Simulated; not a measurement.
Simulated powder pattern, neutron, λ = 1.5401 Å (kinematic, ideal powder, no thermal factors, coherent scattering alone; the 30 strongest lines at most, above 1 %, up to 2θ = 90°):

| 2θ (°) | I/Imax (%) |
|---|---|
| 19.49 | 57 |
| 31.94 | 53 |
| 33.46 | 35 |
| 37.69 | 24 |
| 39.58 | 2.5 |
| 43.98 | 27 |
| 51.73 | 2.4 |
| 56.92 | 77 |
| 60.64 | 100 |
| 60.76 | 44 |
| 61.05 | 4.1 |
| 66.77 | 15 |
| 67.66 | 11 |
| 70.30 | 8.9 |
| 70.57 | 5.1 |
| 71.55 | 5.8 |
| 74.60 | 12 |
| 80.49 | 1.3 |
| 81.58 | 36 |
| 87.93 | 63 |
| 88.29 | 16 |

The pattern belongs to a structure relaxed with the unnamed program at the LDA level (PAW).

**Question.** Which compound is it?
A. BP, P6_3/mmc (B on 2c, P on 2d)
B. BN, P6_3/mmc (B on 2b, N on 2d)
C. WC2, P6_3/mmc (W on 2c, C on 4f)
D. WC, rock salt

**Answer.** C, WC2, P6_3/mmc (W on 2c, C on 4f)

**Question.** Give the lattice parameters.

**Answer.** a = 3.232 Å, c = 9.097 Å.

The start of the workflow was typed in or built on a structure type; neither database checked (COD, Materials Project) lists it. Its standing as an ambient phase is unchecked. The cell was relaxed with LDA under the symmetry of its start. At this level the phase is dynamically unstable (imaginary phonons). No spin polarisation was allowed. Its formation energy is positive at this level, so the cell may be metastable or incomplete. A crystal of weakly bound layers computed without a dispersion correction: the cell and the soft elastic constants depend strongly on that. Spin–orbit coupling is left out wherever it is not named.

Potentials: the earlier of the program's two PAW sets. The files were generated under PBE; for other functionals the program regenerates the frozen cores, and for LDA and PBEsol the local potential too.
